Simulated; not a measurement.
CaTl: reading a single point

```
Ca Tl
1.0
     3.82282    0.00000    0.00000
     0.00000    3.82282    0.00000
     0.00000    0.00000    3.82282
Ca Tl
1 1
Direct
  0.00000 0.00000 0.00000
  0.50000 0.50000 0.50000
```

Level: LDA, spin-orbit coupling; 420 eV; 9×9×9 Γ-centred mesh; cold occupations (width 0.1068 eV); the program, fixed geometry.

The state carries no moments; the state need not be the lowest.

Give the Bader charges.

Bader charges in e: Ca +1.21, Tl -1.21. In the mean Ca gives up most and Tl takes most.

Is it stable against the elements?

-0.60 eV an atom against the elements' usual phases (free molecules for gases, crystals otherwise, with no correction for O₂ or N₂), so it is bound against them; other compounds may still compete. Relaxing would lower it.

What happens at the Fermi level?

It is a metal, with about 1.2 states/eV a cell as the mean within 0.25 eV of the Fermi level, mostly Tl p (73 %).

Is the cell too large or too small?

The pressure is -2.5 GPa (compression positive), so with the atoms held at these fractions the cell would first shrink.

Origin: a database entry at a rescaled volume. Caveats: started without moments under time reversal, so no moment could form.

Time and hardware: the run behind this (2 atoms in its input) took 17 s of wall time on 2 threads (processor not recorded). The program was a development build.
